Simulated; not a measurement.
209Bi NMR of the central transition in Bi₂Se₃

Cell: a COD entry, its atoms then relaxed with PBE in this cell.

```
CELL_PARAMETERS angstrom
1.96496 1.13447 9.14266
-1.96496 1.13447 9.14266
0.00000 -2.26894 9.14266
ATOMIC_POSITIONS crystal
Bi 0.59732 0.59732 0.59732
Bi 0.40268 0.40268 0.40268
Se 0.79544 0.79544 0.79544
Se 0.20456 0.20456 0.20456
Se 0.00000 0.00000 0.00000
```

Atoms are numbered from 1 in the order listed; like atoms form one site, named after its first atom.

Method: Kohn–Sham DFT, r2SCAN, plane waves and PAW, scalar-relativistic, 500 eV cutoff, Γ-centred 14×14×14 k-points, Fermi–Dirac smearing 0.05 eV.

209Bi has I = 9/2 and Q = -516.0 mb (Pyykkö 2018); at 21.1 T its Larmor frequency is ν₀ = 146.9 MHz (from the bare nuclear moment; shielding lowers the observed one by a per cent or two). Only the quadrupole interaction is simulated: positions count from each site's isotropic chemical shift, and J coupling is left out, as are shift anisotropy and dipolar coupling, which fast spinning averages.

Simulated pattern of one Bi site (fast magic-angle spinning, Gaussian broadening 1 kHz):

(offset (kHz), height): (-34.60, 0), (-33.24, 4), (-31.87, 6), (-30.51, 6), (-29.14, 6), (-27.78, 6), (-26.41, 7), (-25.05, 7), (-23.68, 7), (-22.32, 9), (-20.95, 78), (-19.58, 74), (-18.22, 53), (-16.85, 47), (-15.49, 44), (-14.12, 43), (-12.76, 43), (-11.39, 44), (-10.03, 47), (-8.66, 53), (-7.30, 64), (-5.93, 100), (-4.57, 84), (-3.20, 1)

(1) Which |C_Q| and η does the pattern imply?

Answers

(1) The pattern spans 28.7 kHz before broadening and its centre of gravity is at -13.4 kHz, which fixes P_Q; the places of the horns and steps fix η. That gives P_Q = 37.6 MHz, |C_Q| = 37.6 MHz and η = 0.00. The sign of C_Q can't be read from the pattern.

An axis of threefold or higher order runs through Bi, so V_zz lies along it and η is zero.

At this cell the r2SCAN pressure is 11 GPa, so with r2SCAN the cell would grow if it were relaxed. The entry's cell may itself be off. The largest force is 0.4 eV/Å, so the atoms aren't at the calculated equilibrium and relaxing them would move these values. Spin–orbit coupling is left out, which by the program's warning shifts gradients at and beside heavy atoms such as Bi by some per cent, and by up to a factor of two. Newer work puts Q(²⁰⁹Bi) near −420 mb, which would lower these couplings by about a fifth. With a gap of 0.25 eV under a smearing of 0.05 eV the band edges are partly filled, so small gradients can hang on the smearing and the k-mesh.

The run took 2.3 min of wall time (2.2 min of CPU time) and 1.6 GiB at its peak, on 1 thread of Intel Xeon 6975P-C (Granite Rapids) (x86_64; 16 cores open to the job, memory cap 3.0 GiB, no GPU), a shared host with a load of 0.4 a core.
